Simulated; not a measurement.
SiRu:
```
CELL_PARAMETERS angstrom
      2.90971     0.00000     0.00000
      0.00000     2.90971     0.00000
      0.00000     0.00000     2.90971
ATOMIC_POSITIONS crystal
  Si 0.50000 0.50000 0.50000
  Ru 0.00000 0.00000 0.00000
```

Relaxed with PBEsol.

**Question.** Decompose the optical modes at the zone centre into irreducible representations, and say which are infrared and Raman allowed.

**Answer.** Point group m-3m: Γ_opt = T1u. Infrared: T1u. Raman: none.

**Question.** Assign frequencies (DFPT, PBEsol (plane waves, PAW)).

**Answer.** T1u 241 cm⁻¹.

Space group Pm-3m (CsCl type). The workflow started from a Materials Project entry (that database holds measured and hypothetical structures alike); the Crystallography Open Database copy checked does not list it. Its standing as an ambient phase is unchecked. Symmetry was held in the PBEsol relaxation; of distortions, only those at the zone centre were tested. No spin polarisation was allowed. As this level gives no gap, phonon frequencies hold no LO–TO term and depend on the k-mesh and smearing (Fermi–Dirac, 0.1 eV here).

Potentials: the earlier of the program's two PAW sets. The files were generated under PBE; for other functionals the program regenerates the frozen cores, and for LDA and PBEsol the local potential too.
